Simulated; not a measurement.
The relaxed structure here is a generated cell of SiRu: the first start was made by a random draw of sites in a space group, and the end was not matched to a known phase here, so it may be hypothetical.

One stationary structure of SiRu. Calculation: PBEsol (plane waves to 420 eV, PAW, scalar-relativistic).

```cif
data_Ru3Si3
_chemical_formula_sum 'Ru3 Si3'
_space_group_name_H-M_alt 'P 1'
_space_group_IT_number 1
_cell_length_a 5.87720
_cell_length_b 5.87720
_cell_length_c 5.87720
_cell_angle_alpha 137.711
_cell_angle_beta 137.711
_cell_angle_gamma 61.345
loop_
_space_group_symop_operation_xyz
  'x, y, z'
loop_
_atom_site_label
_atom_site_type_symbol
_atom_site_fract_x
_atom_site_fract_y
_atom_site_fract_z
_atom_site_occupancy
Ru1 Ru 0.28656 0.78656 0.50000 1
Ru2 Ru 0.78656 0.28656 0.50000 1
Ru3 Ru 0.44827 0.44827 0.00000 1
Si1 Si 0.55272 0.05272 0.50000 1
Si2 Si 0.05272 0.55272 0.50000 1
Si3 Si 0.69198 0.69198 0.00000 1
```

Problem. Determine the symmetry and give the standard cell with its independent sites.

Solution. Space group I4mm (No. 107); a = b = 4.240 Å, c = 10.110 Å, α = β = γ = 90.00°

| atom | site | symmetry | x | y | z |
|---|---|---|---|---|---|
| Ru | 4b | 2mm. | 0.0000 | 0.5000 | 0.2866 |
| Ru | 2a | 4mm | 0.0000 | 0.0000 | 0.4483 |
| Si | 4b | 2mm. | 0.0000 | 0.5000 | 0.0527 |
| Si | 2a | 4mm | 0.0000 | 0.0000 | 0.6920 |

Problem. Give the shortest distances between elements (the closest pairs, up to four, under 3.6 Å).

Solution. Ru–Si 2.33 Å; Si–Si 2.54 Å; Ru–Ru 2.68 Å.

- Volume per atom: 15.15 Å³
- Band gap: no gap (metallic)
- Density of states at the Fermi level: about 0.30 states/eV/atom (0.05 eV Fermi–Dirac broadening, 15×15×15 k-mesh)

No spin polarisation in the result.

The run could not lose the symmetry of its start, so the end can be a saddle point.
